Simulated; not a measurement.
Si₂N₂O:
```
Si2N2O
1.0
    4.48139    -2.77419     0.00000
    4.48139     2.77419     0.00000
    0.00000     0.00000     4.89669
Si N O
4 4 2
Direct
  0.02656   0.32739   0.27090
  0.97344   0.67261   0.77090
  0.67261   0.97344   0.27090
  0.32739   0.02656   0.77090
  0.09575   0.34283   0.61512
  0.90425   0.65717   0.11512
  0.65717   0.90425   0.61512
  0.34283   0.09575   0.11512
  0.79015   0.20985   0.22067
  0.20985   0.79015   0.72067
```

Relaxed with PBE. Special points in fractions of this cell's reciprocal vectors: Γ (0.000, 0.000, 0.000); Y (0.500, 0.500, 0.000); F0 (0.346, 0.654, 0.000); Δ0 (-0.346, 0.346, 0.000); Z (0.000, 0.000, 0.500); B0 (-0.346, 0.346, 0.500); G0 (0.346, 0.654, 0.500); T (0.500, 0.500, 0.500); S (0.000, 0.500, 0.000); R (0.000, 0.500, 0.500).

Task: List the band energies nearest the valence-band maximum at these points for plane-wave PAW PBE.

Result: In eV from the valence-band maximum; about four levels below and three above (degenerate sets whole), none deeper than 8.9 eV; points with the same levels are listed once.

```json
[
 {"k": "Γ", "below": "-1.71 -1.05 -0.82 0.00", "above": "4.91 6.29 6.52"},
 {"k": "Y", "below": "-2.18 -0.94 -0.47 -0.27", "above": "6.23 6.59 6.84"},
 {"k": "F0", "below": "-2.08 -1.08 -0.67 -0.54", "above": "6.50 6.81 7.11"},
 {"k": "Z", "below": "-1.43 -1.43 -0.23 -0.23", "above": "5.71 5.71 6.25 6.25"},
 {"k": "B0", "below": "-1.30 -1.30 -1.01 -1.01", "above": "6.51 6.51 7.01 7.01"},
 {"k": "T", "below": "-1.56 -1.56 -0.62 -0.62", "above": "5.95 5.95 6.90 6.90"},
 {"k": "S", "below": "-1.82 -1.29 -0.69 -0.42", "above": "6.80 6.84 6.87"},
 {"k": "R", "below": "-1.44 -1.44 -0.69 -0.69", "above": "6.82 6.82 6.88 6.88"}
]
```

Space group Cmc2_1. The workflow started from a Materials Project entry (that database holds measured and hypothetical structures alike); the Crystallography Open Database files this formula in space group No. 36, but the cells were not matched. Its standing as an ambient phase is unchecked. Symmetry was held in the PBE relaxation; its stability against distortions is not shown here.

Potentials: the later of the program's two PAW sets.
